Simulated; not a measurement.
A bilayer cut from bulk GaSe (beta-GaS type, space group P6_3/mmc), in the bulk's stacking and in-plane cell, with 15 Å of vacuum. The upper layer (atoms 5 to 8) slides over the lower.

```yaml
crystal:
  lattice:
    - [3.76943, 0.00000, 0.00000]
    - [1.88472, 3.26442, 0.00000]
    - [0.00000, 0.00000, 27.78244]
  atoms:
    - { symbol: Se, position: [0.33333, 0.33333, 0.26954] }
    - { symbol: Ga, position: [0.66667, 0.66667, 0.31211] }
    - { symbol: Ga, position: [0.66667, 0.66667, 0.40010] }
    - { symbol: Se, position: [0.33333, 0.33333, 0.44255] }
    - { symbol: Se, position: [0.66667, 0.66667, 0.55745] }
    - { symbol: Ga, position: [0.33333, 0.33333, 0.59990] }
    - { symbol: Ga, position: [0.33333, 0.33333, 0.68789] }
    - { symbol: Se, position: [0.66667, 0.66667, 0.73046] }
```

In-plane vectors a = (3.769, 0.000) Å, b = (1.885, 3.264) Å, area 12.31 Å². The shift is s times the vector a (length 3.769 Å), so s = 1 restores the start. Atoms relax along the normal only. γ = [E(shift) − E(0)] / area.

Level of theory: PBE-D3(BJ) (plane waves to 420 eV, PAW, scalar-relativistic). k mesh 10×10×1 (Γ-centred), Fermi-Dirac smearing 0.05 eV. Energies are extrapolated to zero smearing. GaSe was relaxed with its symmetry unable to fall. The PAW data are the program's earlier set. γ is measured from zero shift.

```tsv
s	γ (mJ/m²)
0.000	0
0.083	6
0.167	20
0.250	36
0.333	49
0.417	57
0.500	60
0.583	57
0.667	49
0.750	36
0.833	20
0.917	6
```

Q: Does γ have a local minimum between the ends of the line, and at which s?

A: No computed point is one.

Q: By a periodic cubic spline through the points, what shear stress does the steepest rise of γ from s = 0 correspond to?

A: 0.52 GPa. A slope of 1 mJ/m² per Å is 0.01 GPa.

(The slope of γ gives the shear force per area between the displaced halves; near zero shift its curvature is an elastic stiffness.)
